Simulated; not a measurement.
Relaxed-ion elastic tensor of AlN (rock salt, Fm-3m) in GPa (Voigt order), PBEsol (plane waves, PAW); density 4.11 g/cm³, 8.27 Å³ per atom.

```tsv
	1	2	3	4	5	6
1	453	168	168	0.0	0.0	0.0
2	168	453	168	0.0	0.0	0.0
3	168	168	453	0.0	0.0	0.0
4	0.0	0.0	0.0	312	0.0	0.0
5	0.0	0.0	0.0	0.0	312	0.0
6	0.0	0.0	0.0	0.0	0.0	312
```

Q: Is the crystal mechanically stable?

A: Yes: the smallest eigenvalue of C is 286 GPa.

Q: Work out the Voigt, Reuss and Hill averages.

A: K_V = 263, K_R = 263, K_H = 263; G_V = 244, G_R = 212, G_H = 228 GPa.

Q: Give Young's modulus, Poisson's ratio, Pugh's ratio and the universal anisotropy index.

A: E = 9KG/(3K + G) = 530 GPa; ν = 0.16; K/G = 1.15 (brittle by the Pugh limit of 1.75); A_U = 5G_V/G_R + K_V/K_R − 6 = 0.77.

Q: Estimate the sound speeds and the Debye temperature.

A: v_l = √((K + 4G/3)/ρ) = 11700 m/s, v_t = √(G/ρ) = 7440 m/s, mean 8190 m/s; Θ = (h/k)(3n/4πV)^(1/3) v_m = 1210 K.

Q: Give the Zener ratio and Young's modulus along [100], [110] and [111].

A: A = 2C44/(C11 − C12) = 2.18; 1/E = S11 − 2(S11 − S12 − S44/2)Γ with Γ = 0, 1/4, 1/3 gives 363, 553, 670 GPa.

Q: Solve the Christoffel equation for the three sound speeds along [100], [110], [111].

A: Eigenvalues of C_ijkl n_j n_l equal ρv². In km/s, slowest first: [100] 8.70, 8.70, 10.50; [110] 5.90, 8.70, 12.30; [111] 6.96, 6.96, 12.84.

This is a known high-pressure phase of the composition, computed here at zero pressure and temperature. Symmetry was held in the PBEsol relaxation; its stability against distortions is not shown here.

Potentials: the later of the program's two PAW sets.
